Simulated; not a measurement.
A run. Input:

Input:
```yaml
crystal:
  lattice:
    - [3.3814873544, 0.0, 0.0]
    - [-1.6907436772, 2.9284539515, 0.0]
    - [0.0, 0.0, 41.0]
  periodic: [true, true, false]
  atoms:
    - { symbol: Zn, position: [0.3333333333, 0.6666666667, 0.4141393671] }
    - { symbol: O, position: [0.6666666667, 0.3333333333, 0.4128464319] }
    - { symbol: O, position: [0.3333333333, 0.6666666667, 0.4710327377] }
    - { symbol: Zn, position: [0.6666666667, 0.3333333333, 0.4706353527] }
    - { symbol: Zn, position: [0.3333333333, 0.6666666667, 0.5293646473] }
    - { symbol: O, position: [0.6666666667, 0.3333333333, 0.5289672623] }
    - { symbol: O, position: [0.3333333333, 0.6666666667, 0.5871535681] }
    - { symbol: Zn, position: [0.6666666667, 0.3333333333, 0.5858606329] }
kpoints:
  mp_grid: { grid: [12, 12, 1] }
basis: { xc_grid: 2 }
hamiltonian:
  xc: pbe
  pseudopotentials: { kind: paw }
scf:
  occupations: { method: gaussian, width: 0.01 }
relax:
  f_tol: 0.002
  max_steps: 80
  cell: { stress_2d_tol: 0.01 }
output:
  eigenvalues: true
```

Output (shortened):

```
Relaxation: its limit of steps is 80 (relax.max_steps)
Pseudopotentials: kind: paw
Pseudopotential: Zn, paw, valence charge 12
Pseudopotential: O, paw, valence charge 6
Functional definition: PBE
Crystal: 8 atoms, lattice volume = 406.004 Å³
Basis set: ecut = 420 eV, 8021 PW (Γ), exchange–correlation on 48×48×576 points (8 copies of the dense FFT grid, shifted against one another)
Bands: 44, of which v1, the nominal top of the filled ones, is band 36 counted from 1 (35 counted from 0)
Symmetry: 12 space group operations
Space group: P-3m1 (ITA 164), of the structure as read, at distance tolerance 7.4e-5 Å
k-points: 19 of 144
Initial wavefunctions: pseudopotential atomic-orbital guess
Eigensolver: davidson
Functional: x = pbe(κ = 0.804, μ = 0.2195149727645171), c = pbe(β = 0.06672455060314922)
all-band conjugate gradients solve this SCF's bands
SCF 1 converged in 10 iterations: F = -15546.468796 eV  dr2 = 7.69e-10
relax step   1: F+E_penalty+E_count = -15546.46879588 eV  Δ(F+E_penalty+E_count) = +0.000e0 eV  max|allowed force component| = 1.356e-3 eV/Å  Δτ_max = 0.0000 Å  P = +0.040 N/m  Ω = 406.004 Å³  fix = [c, alpha, beta]  reactions: c +0.000 N/m  (10 SCF iters, …
density extrapolation: transplant  |δρ|_rms = 2.852e-2 e/Å³  SAD shift = 5.560e-4 e/Å³
Crystal: 8 atoms, lattice volume = 406.037 Å³
Initial density: handed on by an earlier stage of this run
Initial wavefunctions: those handed on with the density
SCF 2 converged in 6 iterations: F = -15546.468765 eV  dr2 = 4.41e-11
relax step   2: F+E_penalty+E_count = -15546.46876501 eV  Δ(F+E_penalty+E_count) = +3.086e-5 eV  max|allowed force component| = 6.989e-4 eV/Å  Δτ_max = 0.0003 Å  P = +0.027 N/m  Ω = 406.037 Å³  energy of the carried Pulay correction = -3.345e-5 eV  fix = [c, …
density extrapolation: transplant  |δρ|_rms = 2.851e-2 e/Å³  SAD shift = 3.935e-3 e/Å³
Crystal: 8 atoms, lattice volume = 406.133 Å³
SCF 3 converged in 7 iterations: F = -15546.468674 eV  dr2 = 1.83e-10
relax step   3: F+E_penalty+E_count = -15546.46867396 eV  Δ(F+E_penalty+E_count) = +9.105e-5 eV  max|allowed force component| = 8.329e-4 eV/Å  Δτ_max = 0.0016 Å  P = +0.006 N/m  Ω = 406.133 Å³  energy of the carried Pulay correction = -1.290e-4 eV  fix = [c, …
Crystal: 8 atoms, lattice volume = 406.133 Å³
Initial wavefunctions: pseudopotential atomic-orbital guess (no wavefunctions were taken with the density)
SCF 4 converged in 8 iterations: F = -15546.468854 eV  dr2 = 3.23e-13
relax step   4: F+E_penalty+E_count = -15546.46885381 eV  Δ(F+E_penalty+E_count) = -1.799e-4 eV  max|allowed force component| = 8.440e-4 eV/Å  Δτ_max = 0.0000 Å  P = +0.009 N/m  Ω = 406.133 Å³  fix = [c, alpha, beta]  reactions: c +0.000 N/m  stress off …
SCF converged after 8 iterations
Free energy (F): -15546.468854 eV
Harris-Foulkes:  -15546.468854 eV  (|F-HF|=3.53e-10)
Internal energy: -15546.468854 eV  (E = F + TS)
E sigma→0 (E₀):  -15546.468854 eV
Fermi energy:    -4.895909 eV
--- Per-component energies (eV) ---
  E_band       = -776.923222
  E_kinetic    = 1219.537167
  E_local      = -347868.955352  (includes V_loc(G=0)·N_el)
  E_nonlocal   = 2669.821021
  E_hartree    = 172769.425685
  E_xc         = -838.252183
  E_vxc        = -577.368204  (∫ρ·V_xc dr)
  E_paw        = -7960.693619  (= ΣΔE_a)
  E_vpaw       = -1758.817440  (= ΣTr[D̂ρ^β])
  E_aug_tail   = 0.008172  (compensation charges beyond the density's cutoff)
  E_ewald      = 164462.640256
  E_smearing   =  0.000000  (= −TS)
  E_closure    =  0.000000  (closes the sum)
  Σ components = -15546.468854   (vs F -15546.468854, Δ=0.00e0)
--- Forces (eV/Å), atoms counted from 1 ---
  atom   1  Zn     0.00000000     0.00000000     0.00084402
  atom   2  O      0.00000000     0.00000000    -0.00067189
  atom   3  O      0.00000000     0.00000000     0.00012138
  atom   4  Zn     0.00000000     0.00000000    -0.00046182
  atom   5  Zn     0.00000000     0.00000000     0.00046182
  atom   6  O      0.00000000     0.00000000    -0.00012138
  atom   7  O      0.00000000     0.00000000     0.00067189
  atom   8  Zn     0.00000000     0.00000000    -0.00084402
  max |Σ_I F_I| component: 7.40e-17 eV/Å
--- 2D stress c σ (N/m, compression-positive) ---
        0.008574       0.000000       0.000000
        0.000000       0.008574       0.000000
        0.000000       0.000000       0.000000
  P = ½ c Tr σ = 0.0086 N/m
  The stress holds the Pulay correction. Without it, at fixed plane waves: P = -0.6483 N/m
  The stress includes an estimate of the error left by incomplete SCF convergence (largest component  0.0000 N/m; it does not cover the PAW one-centre terms).
--- Band table (eV; the first three rows and the last of 19) ---
  k-point 0: bands = ["-23.3249", "-22.9698", "-22.5762", "-22.4582", "-11.3456", "-11.3456", "-11.3165", "-11.3165", "-11.2588", "-11.2588", "-11.2446", "-11.2446", "-10.6845", "-10.5548", "-10.2100", "-10.1129", "-10.1129", "-10.0543", "-10.0543", …
  k-point 1: bands = ["-23.2898", "-22.9410", "-22.5542", "-22.4430", "-11.3651", "-11.3401", "-11.3097", "-11.2769", "-11.2733", "-11.2602", "-11.2184", "-11.2004", "-10.7153", "-10.5873", "-10.2544", "-10.1609", "-10.1208", "-10.0586", "-10.0422", …
  k-point 2: bands = ["-23.1910", "-22.8615", "-22.4940", "-22.4024", "-11.4217", "-11.3965", "-11.3054", "-11.2690", "-11.2034", "-11.1635", "-11.1024", "-11.0752", "-10.7792", "-10.6609", "-10.3620", "-10.2661", "-10.1415", "-10.0695", "-10.0198", …
  k-point 18: bands = ["-22.5561", "-22.5561", "-22.2282", "-22.2282", "-11.1183", "-11.1183", "-10.8326", "-10.8326", "-10.7775", "-10.7775", "-10.5930", "-10.5930", "-10.4384", "-10.4189", "-10.4052", "-10.2219", "-10.2186", "-10.1012", "-10.0663", …
  ° read free of the cell's end (the report's vacuum.weakly_bound_levels)
  °? not known for the slab's own: over its row's bound_up_to_ev there, or no deeper under its free states than its continued_xc_part_ev in size
  band table: 44 of 44 bands, residual norms ≤ 1.0e-3 eV
--- Relaxed structure (3 steps of the walk, 3 accepted, 1 SCFs on fresh bases) ---
  F+E_penalty+E_count = -15546.46885381 eV   max|allowed force component| = 8.440e-4 eV/Å   (the final SCF, on the basis selected at the relaxed cell)
to start a new deck from the relaxed geometry:
  cell:  # Å, volume = 406.1326 Å³
    - [3.3820239231637617, 0.0, 1.010303452568764e-126]
    - [-1.6910119615818808, 2.9289186336665285, -2.0903987211961044e-126]
    - [1.2249769765166495e-125, -2.219434823560803e-125, 41.0]
  atoms:
    - { symbol: Zn, position: [0.3333333333333333, 0.6666666666666666, 0.4141777395219907] }
    - { symbol: O, position: [0.6666666666666666, 0.3333333333333333, 0.41289405909446] }
    - { symbol: O, position: [0.3333333333333333, 0.6666666666666666, 0.4710501758547106] }
    - { symbol: Zn, position: [0.6666666666666666, 0.3333333333333333, 0.4706567529763758] }
    - { symbol: Zn, position: [0.3333333333333333, 0.6666666666666666, 0.5293432470236243] }
    - { symbol: O, position: [0.6666666666666666, 0.3333333333333333, 0.5289498241452896] }
    - { symbol: O, position: [0.3333333333333333, 0.6666666666666666, 0.5871059409055402] }
    - { symbol: Zn, position: [0.6666666666666666, 0.3333333333333333, 0.5858222604780094] }
```

Cost: about 110 core-seconds (a rough figure) on shared cores.

The layer was typed in or built on a layer type; whether it exists free-standing was not checked. The PBE relaxation kept the symmetry of its start; its stability against distortions is not shown here.

Potentials: the later of the program's two PAW sets.

The program is a plane-wave DFT code.
